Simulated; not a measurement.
Values for one crystal, relaxed and computed with an electronic-structure code at the r²SCAN level (PAW); other levels are named.

Volume per atom: 11.12 Å³
Band gap: 0.34 eV (smallest direct gap 0.36 eV)
Formation energy from the elements (no fitted shifts): -1.11 eV/atom
Conduction-band minimum: at Γ

Task: Which of these materials gives this?
A. CoTeO4, P2_1/c (Co on 2c, Te on 2b, O on 4e, O on 4e)
B. In5CuTe8, C2 (Pearson symbol mS28)
C. In2Si2O7, C2/m (Pearson symbol mS22)
D. GeTePt, P2_13 (Ge on 4a, Te on 4a, Pt on 4a)

Result: A, CoTeO4, P2_1/c (Co on 2c, Te on 2b, O on 4e, O on 4e)

The workflow started from a Materials Project entry (that database holds measured and hypothetical structures alike); the Crystallography Open Database copy checked does not list it. Whether it is the stable phase at ambient conditions was not checked. The cell was relaxed with r²SCAN under the symmetry of its start, as lowered by the spin order; its stability against distortions is not shown here. Spin order of the final state: antiferromagnetic, chosen from 3 collinear starts compared on coarse meshes (ties went to the first, and starts can fall back to one state), not a proven ground state. Other orbital occupations within this spin state were not tried. No Hubbard U is applied. Point labels and valley counts follow the cell and symmetry of the run, lower than the named group. The references are the lowest solids computed at this level, not always the standard phases (solids in place of the gases). Spin–orbit coupling is left out wherever it is not named.

Potentials: the later of the program's two PAW sets.
